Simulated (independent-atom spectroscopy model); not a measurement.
X-ray reflectivity of TaN / GaAs

Calculated: specular X-ray reflectivity by Parratt recursion with Névot-Croce roughness and Henke factors; no beam divergence or background; θ is the grazing angle of incidence, not 2θ. Photon energy 8047.8 eV; layers from the top.

| layer | density (g/cm³) | thickness (nm) | roughness of its top (nm) |
| --- | --- | --- | --- |
| TaN | 12.57 | 37.6 | 0.77 |
| GaAs | 5.32 | substrate | 0.4 |

(θ (°), log₁₀ R): (0.080, -0.01), (0.110, -0.02), (0.140, -0.02), (0.170, -0.03), (0.200, -0.03), (0.230, -0.04), (0.260, -0.05), (0.290, -0.06), (0.320, -0.07), (0.350, -0.08), (0.380, -0.11), (0.410, -0.15), (0.440, -0.26), (0.470, -0.58), (0.500, -0.95), (0.530, -0.99), (0.560, -1.38), (0.590, -1.43), (0.620, -1.45), (0.650, -2.05), (0.680, -1.71), (0.710, -1.84), (0.740, -2.49), (0.770, -2.05), (0.800, -2.09), (0.830, -2.82), (0.860, -2.47), (0.890, -2.30), (0.920, -2.83), (0.950, -3.08), (0.980, -2.57), (1.010, -2.78), (1.040, -3.78), (1.070, -3.01), (1.100, -2.85), (1.130, -3.42), (1.160, -3.84), (1.190, -3.12), (1.220, -3.23), (1.250, -4.36), (1.280, -3.70), (1.310, -3.34), (1.340, -3.69), (1.370, -5.59), (1.400, -3.74), (1.430, -3.61), (1.460, -4.23), (1.490, -4.79), (1.520, -3.87), (1.550, -3.93)

The reflectivity stays below one half from 0.47° on. Away from its ends the grid shows 9 minima deeper than 0.02 in log₁₀ R, and log₁₀ R is -3.9 at 1.55°. Above the critical angle this step would barely resolve the fastest fringes.
